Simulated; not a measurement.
# Ta2O5: frozen normal mode

These are results of an electronic-structure code, DFT PBEsol, scalar-relativistic, plane waves, PAW, not measurements. Cutoff 420 eV, Γ-centred 8×8×4 k-points, Gaussian smearing of 0.05 eV. Spin–orbit coupling is left out, which can shift energies with elements as heavy as these. No spin polarisation. Energies are free energies at this smearing, counted from the undisturbed cell; pressure is positive in compression.

Zero of the scan (relaxed at this level; it needn't be the usual structure):

```
Ta O
1.0
     3.83938    0.00000   -0.02739
     0.00000    3.85982    0.00000
    -1.86453    0.00000    6.51732
Ta O
2 5
Direct
  0.64637 0.00000 0.79215
  0.35363 0.00000 0.20785
  0.65055 0.50000 0.79907
  0.34945 0.50000 0.20093
  0.18550 0.00000 0.87029
  0.81450 0.00000 0.12971
  0.50000 0.00000 0.50000
```

A zone-centre mode of this cell is frozen in: each atom moves by x times its row below, so x is the largest displacement.
```
atom ux uy uz
 Ta1  -0.001  0.000  -0.067
 Ta2   0.001  0.000   0.067
  O3   0.001  0.000   0.258
  O4  -0.001  0.000  -0.258
  O5   0.008  0.000   1.000
  O6  -0.008  0.000  -1.000
  O7   0.000  0.000   0.000
```

```tsv
x (Å)	ΔE (meV/cell)
-0.1200	200.4
-0.0900	115.5
-0.0600	52.6
-0.0300	13.5
0.0000	0.0
0.0300	14.2
0.0600	58.3
0.0900	134.6
0.1050	185.7
0.1200	245.9
```

**Question.** Predict the pressure (GPa) at each point.

**Answer.**
| x (Å) | pressure (GPa) |
| --- | --- |
| -0.1200 | 0.3 |
| -0.0900 | 0.1 |
| -0.0600 | 0.0 |
| -0.0300 | 0.0 |
| 0.0000 | 0.0 |
| 0.0300 | 0.1 |
| 0.0600 | 0.4 |
| 0.0900 | 0.8 |
| 0.1050 | 1.0 |
| 0.1200 | 1.3 |

Cost: 10 runs of about 0.96 core-minutes in all, on AMD EPYC 9R45 (Zen 5) (shared hosts).